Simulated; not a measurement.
## The Hg–Br system

Method: DFT PBE, scalar-relativistic, plane waves, PAW. All cells share a 420 eV cutoff and Γ-centred k meshes spaced at most about 0.3 Å⁻¹ (about 0.25 or finer for metals, 2π included). No spin polarisation.

Energies over the elements count from the elements' standard structures at the same level, with no fitted energy shifts. The references include crystalline Br and crystalline Hg.

Temperature and zero-point effects are left out. Weakly bound directions are ill-defined at this level, which has no dispersion term (Hg2Br P6/mmm, HgBr I4/mmm, HgBr2 Cmc2_1). Spin–orbit coupling, which can matter for Hg, is left out. Kohn–Sham gaps at this level usually fall short of measured ones. The missing spin–orbit coupling can work the other way here. In Hg2Br P6/mmm an odd number of electrons in the primitive cell allows no gap without spin; a larger cell or a magnetic state could open one. The reference form of Br is held partly by dispersion forces, which this level lacks.

Database cells and invented structures were relaxed alike (other known phases may be missing); the table has the lowest at each composition (cells that fell apart into unbonded atoms are left out). The lowest database cell of Hg (-0.019) lies slightly below the reference, and the hull starts from that value.

```csv
phase,lowest structure,reached from,V (Å³/atom),ΔE_f (eV/atom),above hull (eV/atom),gap on mesh (eV)
Hg3Br,Pm-3n (No. 223),A15 type (Pm-3n),29.2,-0.025,0.204,0.00
Hg2Br,P6/mmm (No. 191),TbCd2 type (P6/mmm),31.6,-0.117,0.183,0.00
HgBr,I4/mmm (No. 139),a Materials Project cell,34.8,-0.439,0.000,2.43
HgBr2,Cmc2_1 (No. 36),a cell as deposited in COD,40.8,-0.488,0.000,2.70
```

On the hull of the phases computed: HgBr, HgBr2. The deepest is HgBr2 at -0.488 eV/atom.

Hg2Br in this cell would release 183 meV/atom by parting into 33.3 % Hg + 66.7 % HgBr (shares of atoms). Hg3Br in this cell would release 204 meV/atom by parting into 50.0 % Hg + 50.0 % HgBr (shares of atoms). Some types were kept out of the candidates beforehand, so the set may lack a known form.
